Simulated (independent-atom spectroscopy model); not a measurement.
# X-ray fluorescence of LaMg

Material: LaMg, density 4.349 g/cm³ (from a cell in the Crystallography Open Database). Simulated primary fluorescence of a thick homogeneous sample (Sherman equation, xraylib cascade cross sections); no secondary enhancement or detector response. Only a fixed set of main lines is modelled (Kα, Kβ; from Sc Lℓ, Lη, Lα, Lβ1-4,6,15, Lγ1-3; from Gd Mα and Mβ, which are rough), and Siegbahn partners within 80 eV are merged at their weighted mean. Lines under 1 keV or 0.3 % are left out.

Conditions: 17.479 keV photons, incidence 45°, take-off 45° from the surface.

| energy (keV) | assignment | relative intensity | depth (μm) |
| --- | --- | --- | --- |
| 4.121 | La Lℓ | 2.9 | 3.7 |
| 4.529 | La Lη | 1.5 | 4.6 |
| 4.649 | La Lα1,2 | 100.0 | 4.9 |
| 5.042 | La Lβ1 | 70.2 | 5.9 |
| 5.062 | La Lβ4 | 15.5 | 5.9 |
| 5.143 | La Lβ3 | 24.7 | 6.1 |
| 5.212 | La Lβ6 | 1.1 | 6.3 |
| 5.384 | La Lβ2,15 | 22.6 | 6.8 |
| 5.792 | La Lγ1 | 6.7 | 3.4 |
| 6.069 | La Lγ2,3 | 4.4 | 2.8 |

The depth is the 1/e sampling depth of each line in this geometry.

No peak is listed for Mg: its lines are not excited, lie outside the range or fall under the cut.
